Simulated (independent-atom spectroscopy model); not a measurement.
## Photoelectron survey of Eu₂Ge₃Au

Material: Eu₂Ge₃Au, density 8.327 g/cm³ (from a cell in the Crystallography Open Database). Simulated survey. Each area is atoms × Dirac-Hartree-Slater cross section × dipole angular factor (unpolarised light) × TPP-2M mean free path, with flat transmission and tabulated elemental binding energies, so there are no chemical shifts. The TPP-2M gap parameter is set to 0, which shortens the paths if the solid is an insulator. At this photon energy non-dipole terms are ignored and TPP-2M is extrapolated. Listed are full shells bound by more than 14 eV, with kinetic energy above 150 eV and area above 1 % of the strongest (a doublet is listed only if both partners pass the cuts on binding and kinetic energy, and then whole if its stronger partner passes 1 %); Auger lines and the 2s levels of N, O and F are left out, and shallow levels are bands in real solids.

Input settings:

```yaml
task: "xps"
elements: ["Eu", "Ge", "Au"]
counts: [2, 3, 1]
density: 8.327   # g/cm^3
photon_energy: 2984.3   # eV
source_analyser_angle: 54.7   # deg
valence_electrons: 39
tpp_gap_parameter: 0.0   # eV
```

Conditions: photon energy 2984.3 eV, 54.7° between source and analyser.

| binding energy (eV) | assignment | relative intensity |
| --- | --- | --- |
| 22.0 | Eu 5p | 4.9 |
| 29.2 | Ge 3d5/2 | 2.4 |
| 29.8 | Ge 3d3/2 | 1.6 |
| 32.0 | Eu 5s | 1.8 |
| 57.2 | Au 5p3/2 | 3.8 |
| 74.2 | Au 5p1/2 | 1.9 |
| 83.9 | Au 4f7/2 | 10.6 |
| 87.6 | Au 4f5/2 | 8.5 |
| 107.2 | Au 5s | 1.8 |
| 120.8 | Ge 3p3/2 | 14.0 |
| 124.9 | Ge 3p1/2 | 7.4 |
| 127.7 | Eu 4d5/2 | 22.2 |
| 133.0 | Eu 4d3/2 | 15.8 |
| 180.1 | Ge 3s | 10.7 |
| 257.0 | Eu 4p3/2 | 22.2 |
| 284.0 | Eu 4p1/2 | 11.4 |
| 335.1 | Au 4d5/2 | 29.4 |
| 353.2 | Au 4d3/2 | 21.0 |
| 360.0 | Eu 4s | 9.5 |
| 546.3 | Au 4p3/2 | 19.2 |
| 642.7 | Au 4p1/2 | 8.5 |
| 762.1 | Au 4s | 6.6 |
| 1127.5 | Eu 3d5/2 | 100.0 |
| 1158.6 | Eu 3d3/2 | 70.4 |
| 1217.0 | Ge 2p3/2 | 83.1 |
| 1248.1 | Ge 2p1/2 | 43.4 |
| 1414.6 | Ge 2s | 41.7 |
| 1481.0 | Eu 3p3/2 | 63.4 |
| 1614.0 | Eu 3p1/2 | 29.2 |
| 1800.0 | Eu 3s | 18.7 |
| 2206.0 | Au 3d5/2 | 75.2 |
| 2291.0 | Au 3d3/2 | 49.3 |

Task: How do the shares of the listed intensity compare with the atomic fractions?

Result: Eu: 45.7 % of the intensity, 33.3 % of the atoms; Au: 29.1 % of the intensity, 16.7 % of the atoms; Ge: 25.2 % of the intensity, 50.0 % of the atoms. Subshell cross sections and mean free paths differ from peak to peak.
